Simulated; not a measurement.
CuI:
```cif
data_Cu2I2
_chemical_formula_sum 'Cu2 I2'
_space_group_name_H-M_alt 'P63mc'
_space_group_IT_number 186
_space_group_name_Hall 'P 6c -2c'
_cell_length_a 4.28802
_cell_length_b 4.28802
_cell_length_c 7.05587
_cell_angle_alpha 90.000
_cell_angle_beta 90.000
_cell_angle_gamma 120.000
loop_
_atom_site_label
_atom_site_type_symbol
_atom_site_symmetry_multiplicity
_atom_site_Wyckoff_symbol
_atom_site_fract_x
_atom_site_fract_y
_atom_site_fract_z
_atom_site_occupancy
Cu1 Cu 2 b 0.33333 0.66667 0.37395 1
I1 I 2 b 0.33333 0.66667 0.00105 1
```

Relaxed at zero pressure with plane-wave PAW PBE.

**Question.** The volume is raised by 9 % and shape and atoms relax at that volume. What pressure results, and how do the axes share the change?

**Answer.** -2.7 GPa; a 3.0 %, b 3.0 %, c 2.7 %; the energy rises by 23 meV/atom.

**Question.** The gap sampled on the k-mesh is 1.14 eV before. And after?

**Answer.** 0.93 eV.

**Question.** Give the new structure.

**Answer.** 
Space group P6₃mc (No. 186); a = b = 4.4171 Å, c = 7.2479 Å, α = β = 90.00°, γ = 120.00°

```json
[
 {"atom": "Cu", "site": "2b", "symmetry": "3m.", "x": "0.3333", "y": "0.6667", "z": "0.3744"},
 {"atom": "I", "site": "2b", "symmetry": "3m.", "x": "0.3333", "y": "0.6667", "z": "0.0006"}
]
```

The phase is kept; no other phase was compared at this pressure.

Space group P6_3mc (wurtzite). The workflow started from a Materials Project entry (that database holds measured and hypothetical structures alike); the Crystallography Open Database files this formula in space group No. 186, but the cells were not matched. It is not the phase usual at ambient conditions (space group No. 216). The PBE relaxation kept the symmetry of its start; whether a distortion lowers the energy is not shown. The run is not spin-polarised. Spin–orbit coupling is left out wherever it is not named.

Potentials: the later of the program's two PAW sets.
